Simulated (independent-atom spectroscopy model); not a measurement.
Calculated thin-foil intensities (RBEB ionisation, xraylib yields and rates) for an ideal detector. Only a fixed set of main lines is modelled (Kα, Kβ; from Sc Lℓ, Lη, Lα, Lβ1-4,6,15, Lγ1-3; from Gd Mα and Mβ, which are rough), and Siegbahn partners within 80 eV are merged at their weighted mean. Lines under 0.5 % are left out. Conditions: 200 keV beam, spectrum up to 20 keV.

Task: Every element of the compound shows at least one peak. Which elements are present, and in what ratio?

| energy (keV) | relative intensity |
| --- | --- |
| 0.446 | 9.4 |
| 0.454 | 3.1 |
| 0.511 | 37.6 |
| 0.518 | 13.1 |
| 0.525 | 74.2 |
| 0.590 | 3.3 |
| 0.677 | 56.0 |
| 4.950 | 100.0 |
| 5.427 | 13.2 |

In this model the signal per atom, relative to the largest, is 1.00 for the peak at 4.950, 0.495 for the peak at 0.525, 0.560 for the peak at 0.677.

Result: V₂O₃F₂. Assignments: 0.446 V Lℓ, 0.454 V Lη, 0.511 V Lα1,2, 0.518 V Lβ1, 0.525 O Kα1,2, 0.590 V Lβ3,4, 0.677 F Kα1,2, 4.950 V Kα1,2, 5.427 V Kβ1,3. Intensity over signal per atom gives V 100.0/1.00 ≈ 100, O 74.2/0.495 ≈ 150, F 56.0/0.560 ≈ 100, in the ratio 2 : 3 : 2.
